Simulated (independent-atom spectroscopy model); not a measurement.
**X-ray reflectivity of Pd / SrTiO₃**

Simulated: specular X-ray reflectivity by Parratt recursion with Névot-Croce roughness and Henke factors; no beam divergence or background; θ is the grazing angle of incidence, not 2θ. Photon energy 10000 eV; layers from the top.

```csv
layer,density (g/cm³),thickness (nm),roughness of its top (nm)
Pd,11.06,15.8,0.12
SrTiO₃,5.12,substrate,0.59
```

(θ (°), log₁₀ R): (0.100, -0.01), (0.150, -0.02), (0.200, -0.03), (0.250, -0.05), (0.300, -0.08), (0.350, -0.18), (0.400, -0.79), (0.450, -1.25), (0.500, -1.20), (0.550, -1.85), (0.600, -2.12), (0.650, -1.83), (0.700, -2.05), (0.750, -2.68), (0.800, -2.60), (0.850, -2.39), (0.900, -2.57), (0.950, -3.07), (1.000, -3.07), (1.050, -2.85), (1.100, -2.95), (1.150, -3.31), (1.200, -3.46), (1.250, -3.26), (1.300, -3.27), (1.350, -3.51), (1.400, -3.74), (1.450, -3.63), (1.500, -3.57), (1.550, -3.71), (1.600, -3.93), (1.650, -3.93), (1.700, -3.86), (1.750, -3.92), (1.800, -4.08), (1.850, -4.16), (1.900, -4.12), (1.950, -4.13), (2.000, -4.24), (2.050, -4.34), (2.100, -4.35), (2.150, -4.34), (2.200, -4.40), (2.250, -4.49), (2.300, -4.53), (2.350, -4.54), (2.400, -4.57), (2.450, -4.64), (2.500, -4.69), (2.550, -4.72)

The reflectivity stays below one half from 0.4° on. Away from its ends the grid shows 8 minima deeper than 0.02 in log₁₀ R, and log₁₀ R is -4.7 at 2.55°.
